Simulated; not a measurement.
Here is the system:

TiS2:
```cif
data_S2Ti
_chemical_formula_sum 'Ti1 S2'
_space_group_name_H-M_alt 'P-3m1'
_space_group_IT_number 164
_space_group_name_Hall '-P 3 2"'
_cell_length_a 3.41531
_cell_length_b 3.41531
_cell_length_c 5.79030
_cell_angle_alpha 90.000
_cell_angle_beta 90.000
_cell_angle_gamma 120.000
loop_
_atom_site_label
_atom_site_type_symbol
_atom_site_symmetry_multiplicity
_atom_site_Wyckoff_symbol
_atom_site_fract_x
_atom_site_fract_y
_atom_site_fract_z
_atom_site_occupancy
Ti1 Ti 1 a 0.00000 0.00000 0.00000 1
S1 S 2 d 0.33333 0.66667 0.24214 1
```

This is the r²SCAN+D4-relaxed structure.

### Question
All from DFT-r²SCAN+D4 with PAW potentials, unless another level is named. Give the electronic dielectric constant ε∞ (DFPT).

### Answer
19.9 (xx = yy), 7.40 (zz).

### Question
What about the Born charges (a third of the trace)?

### Answer
Ti +6.02, S -3.01 e.

### Question
Predict the static dielectric constant ε0 (ions relaxed, cell fixed).

### Answer
214 (xx = yy), 8.22 (zz).

Symmetry was held in the r²SCAN+D4 relaxation; phonons on a q-mesh show no instability. No spin polarisation was allowed.

Potentials: the earlier of the program's two PAW sets.
